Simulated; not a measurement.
Data:

Ga2AsP:
```cif
data_AsGa2P
_chemical_formula_sum 'Ga2 P1 As1'
_space_group_name_H-M_alt 'P 1'
_space_group_IT_number 1
_cell_length_a 6.80941
_cell_length_b 6.80941
_cell_length_c 6.80941
_cell_angle_alpha 33.540
_cell_angle_beta 33.540
_cell_angle_gamma 33.540
loop_
_space_group_symop_operation_xyz
  'x, y, z'
loop_
_atom_site_label
_atom_site_type_symbol
_atom_site_fract_x
_atom_site_fract_y
_atom_site_fract_z
_atom_site_occupancy
Ga1 Ga 0.00239 0.00239 0.00239 1
Ga2 Ga 0.49751 0.49751 0.49751 1
P1 P 0.37496 0.37496 0.37496 1
As1 As 0.87514 0.87514 0.87514 1
```

This is the r²SCAN-relaxed structure.

Problem. All from the unnamed program at the r²SCAN level (PAW), unless another level is named. Estimate the Bader charges.

Solution. Ga +0.80 to +0.88, P -0.90, As -0.78 e.

Space group R3m. The workflow started from a Materials Project entry (that database holds measured and hypothetical structures alike); the Crystallography Open Database copy checked does not list it. With P and As taken as one species the cell has the higher symmetry F-43m, so it may be an ordered model of a mixed-site phase. Whether it is the stable phase at ambient conditions was not checked. Symmetry was held in the r²SCAN relaxation; its stability against distortions is not shown here.

Potentials: the later of the program's two PAW sets.
